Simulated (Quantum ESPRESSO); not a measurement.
```
GaK2NaF6
1.0
    0.00000     4.24430     4.11823
    4.24430     0.00000     4.11823
    4.24430     4.24430     0.00000
K Na Ga F
2 1 1 6
Direct
  0.75000   0.75000   0.75000
  0.25000   0.25000   0.25000
  0.50000   0.50000   0.50000
  0.00000   0.00000   0.00000
  0.77208   0.22792   0.22792
  0.22792   0.77208   0.77208
  0.22792   0.77208   0.22792
  0.77208   0.22792   0.77208
  0.23162   0.23162   0.76838
  0.76838   0.76838   0.23162
```
The cell was made here from a computed Materials Project entry: strained by -2 % along the cube axis and by +1 % across it, atoms relaxed (PBE without dispersion, pw.x of a modified build of Quantum ESPRESSO, symmetry kept). The parent is K2NaGaF6 in Fm-3m; whether this form has been observed was not checked. Stability against distortions was not tested.

A lattice sum over point charges, one formal value an element (K +1, Na +1, Ga +3, F -1), with no Sternheimer factor, costs far less than a self-consistent run. Taken along the main axis of each site's self-consistent tensor, it gives:

| site | V along that axis, point charges (a.u.) |
|---|---|
| Na (atom 3) | -0.006 |
| Ga (atom 4) | -0.004 |
| F1 (atoms 5, 6, 7, 8) | 0.103 |
| F2 (atoms 9, 10) | 0.114 |

**Question.** How do the values of the PAW reconstruction of the field gradient on a scalar-relativistic PBE ground state (Quantum ESPRESSO, JTH datasets) compare?

**Answer.** 
```tsv
site	Vzz, PAW (a.u.)	PAW over point charges
Na	-0.063	9.8
Ga	-0.126	32
F1	0.908	8.8
F2	0.929	8.2
```
  Cores are frozen. Against all-electron runs on small test molecules, this scheme's |Vzz| missed by −8 % on Ga, −6 to +4 % (−29 % in KF) on F. Na had no test against all-electron runs.
